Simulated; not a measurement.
Relaxed hypothetical Al₂O₃ (space group Amm2):

```
CELL_PARAMETERS angstrom
      2.82268     0.00000     0.00000
      0.00000     2.66302     4.15238
      0.00000    -2.66302     4.15238
ATOMIC_POSITIONS crystal
  Al 0.00000 0.08826 0.08826
  Al 0.50000 0.74318 0.74318
  O  0.50000 0.35281 0.90522
  O  0.50000 0.90522 0.35281
  O  0.00000 0.86902 0.86902
```

The atoms are displaced by Q × the pattern below (from a DFPT mode at Γ, largest move 1; Q in Å), at fixed cell.

```csv
atom,x,y,z
Al1,0.000,0.000,0.023
Al2,0.000,0.000,-0.281
O3,0.000,0.924,0.382
O4,0.000,-0.924,0.382
O5,0.000,0.000,-0.329
```

The numbers are results of PBEsol (plane waves to 420 eV, PAW, scalar-relativistic), not measurements. k mesh 12×8×8 (Γ-centred), Fermi-Dirac smearing 0.05 eV. Al2O3 was placed on the given prototype; in this space group it isn't among the measured cells at hand, so it is a hypothetical phase, unless it forms under other conditions; the measured ambient cells at hand have space group No. 167. Al2O3 was relaxed with its symmetry unable to fall. The relaxation of Al2O3 began in Cc and ended in this group.

At one point of the scan the forces (eV/Å) are:

```json
[
 {"atom": "Al1", "Fx": "0.000", "Fy": "0.000", "Fz": "-0.169"},
 {"atom": "Al2", "Fx": "0.000", "Fy": "0.000", "Fz": "2.292"},
 {"atom": "O3", "Fx": "0.000", "Fy": "-3.624", "Fz": "-1.655"},
 {"atom": "O4", "Fx": "0.000", "Fy": "3.624", "Fz": "-1.655"},
 {"atom": "O5", "Fx": "0.000", "Fy": "0.000", "Fz": "1.187"}
]
```

Problem. Which point is it?
(A) Q = 0.033 Å
(B) Q = 0.067 Å
(C) Q = 0.050 Å
(D) Q = 0.083 Å

Solution. D, Q = 0.083 Å

(A displaced cell: forces are minus the slopes of the energy, force constants its curvatures, and phonons follow from these.)
